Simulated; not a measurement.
# Cr as a free-standing sheet: computed properties

Cr:
```
CELL_PARAMETERS angstrom
      2.91479     0.00000     0.00000
      0.00000     3.94393     0.00000
      0.00000     0.00000    26.00000
ATOMIC_POSITIONS crystal
  Cr 0.00000 0.00000 0.50000
  Cr 0.50000 0.50000 0.50000
```
The run is spin-polarised; directions of the spins, atom by atom: ↑ ↓.
The layer is periodic in x and y and isolated along z.

Method: PBE in a plane-wave PAW code. Lattice and atoms are relaxed at this level; other levels are named.

Structure:

```yaml
In-plane lattice: a = 2.915 Å, b = 3.944 Å
distance_between_the_outermost_nuclei: 0.00 Å
```

Electronic structure:

```yaml
electronic_character: metallic
work_function: 4.55 eV
```

Magnetism:

```yaml
magnetic_order: antiferromagnetic
net_moment: 0.00 μB per atom
```

Space group Cmmm (flat triangular-type). The layer was typed in or built on a layer type; whether it exists free-standing was not checked. It is flat by the symmetry kept. The PBE relaxation kept the symmetry of its start, as lowered by the spin order; whether a distortion lowers the energy is not shown. Spin order of the final state: antiferromagnetic. A ferromagnetic start, tried in the undistorted triangular cell before the relaxation, lost its moment and ended higher in energy than the antiferromagnetic order there. Other orders may lie lower still.

Potentials: the later of the program's two PAW sets.
